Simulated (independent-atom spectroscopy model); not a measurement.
## X-ray reflectivity of GaP / SiC

Model calculation of the specular X-ray reflectivity by Parratt recursion with Névot-Croce roughness and Henke factors; no beam divergence or background; θ is the grazing angle of incidence, not 2θ. Photon energy 6930.3 eV; layers from the top.

```
layer  density (g/cm³)  thickness (nm)  roughness of its top (nm)
  GaP             3.97            7.98                       0.51
  SiC             3.21       substrate                       0.65
```

(θ (°), log₁₀ R): (0.100, -0.01), (0.150, -0.02), (0.200, -0.02), (0.250, -0.04), (0.300, -0.12), (0.350, -0.80), (0.400, -1.16), (0.450, -1.45), (0.500, -1.72), (0.550, -1.98), (0.600, -2.22), (0.650, -2.44), (0.700, -2.63), (0.750, -2.78), (0.800, -2.89), (0.850, -2.97), (0.900, -3.06), (0.950, -3.14), (1.000, -3.23), (1.050, -3.34), (1.100, -3.46), (1.150, -3.59), (1.200, -3.72), (1.250, -3.85), (1.300, -3.96), (1.350, -4.06), (1.400, -4.13), (1.450, -4.19), (1.500, -4.24), (1.550, -4.30), (1.600, -4.36), (1.650, -4.44), (1.700, -4.53), (1.750, -4.63), (1.800, -4.73), (1.850, -4.84), (1.900, -4.94), (1.950, -5.03), (2.000, -5.10), (2.050, -5.16)

The reflectivity stays below one half from 0.35° on. Away from its ends the grid shows no minima deeper than 0.02 in log₁₀ R, and log₁₀ R is -5.2 at 2.05°.
